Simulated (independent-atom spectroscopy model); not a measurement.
## Ion backscattering of PW₃

Material: PW₃, density 16.238 g/cm³ (from a DFT-relaxed cell). Simulated ion backscattering from a thin film (Rutherford cross sections with L'Ecuyer screening, mean atomic weights, no energy loss or resonances); ideal resolution, and atoms about as light as the ion give no peak.

Input settings:

```yaml
task: "rbs"
elements: ["P", "W"]
counts: [1, 3]
density: 16.238   # g/cm^3
ion: "Li"
ion_energy: 3.0   # MeV
scattering_angle: 165   # deg
```

Conditions: 3 MeV ⁷Li ions, scattering angle 165°.

| energy (keV) | assignment | relative intensity | kinematic factor | cross section (b/sr) |
| --- | --- | --- | --- | --- |
| 1212 | P | 1.3 | 0.4039 | 0.272 |
| 2582 | W | 100.0 | 0.8606 | 7.21 |

Q: How do the shares of the listed intensity compare with the atomic fractions?

A: W: 98.8 % of the intensity, 75.0 % of the atoms; P: 1.2 % of the intensity, 25.0 % of the atoms. The Rutherford cross section grows roughly as Z².
